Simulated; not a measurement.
Input:

SiO$_{2}$:
```cif
data_O4Si2
_chemical_formula_sum 'Si2 O4'
_space_group_name_H-M_alt 'P 1'
_space_group_IT_number 1
_cell_length_a 4.23596
_cell_length_b 4.23596
_cell_length_c 2.69046
_cell_angle_alpha 90.000
_cell_angle_beta 90.000
_cell_angle_gamma 90.000
loop_
_space_group_symop_operation_xyz
  'x, y, z'
loop_
_atom_site_label
_atom_site_type_symbol
_atom_site_fract_x
_atom_site_fract_y
_atom_site_fract_z
_atom_site_occupancy
Si1 Si 0.00000 0.00000 0.00000 1
Si2 Si 0.50000 0.50000 0.50000 1
O1 O 0.30698 0.30698 0.00000 1
O2 O 0.19302 0.80698 0.50000 1
O3 O 0.69302 0.69302 0.00000 1
O4 O 0.80698 0.19302 0.50000 1
```

This is the PBE-relaxed structure.

### Question
All from plane-wave PAW PBE, unless another level is named. Give the electron effective mass.

### Answer
0.36, 0.45, 0.45 mₑ (principal values).

### Question
What about the formation energy from the elements (no fitted shifts)?

### Answer
-2.57 eV/atom.

### Question
What about the band gap?

### Answer
5.04 eV (direct).

### Question
Predict the weight of the valence-edge state by species (Voronoi cells).

### Answer
O 99 %.

### Question
Give the weight of the conduction-edge state by species (Voronoi cells).

### Answer
O 52 %, Si 48 %.

### Question
Predict the valence-band maximum.

### Answer
at Γ.

Space group P4_2/mnm (rutile). This is a known high-pressure phase of the composition, computed here at zero pressure and temperature. Symmetry was held in the PBE relaxation; phonons on a q-mesh show no instability. The references are the lowest solids computed at this level, not always the standard phases (solids in place of the gases).

Potentials: the later of the program's two PAW sets.
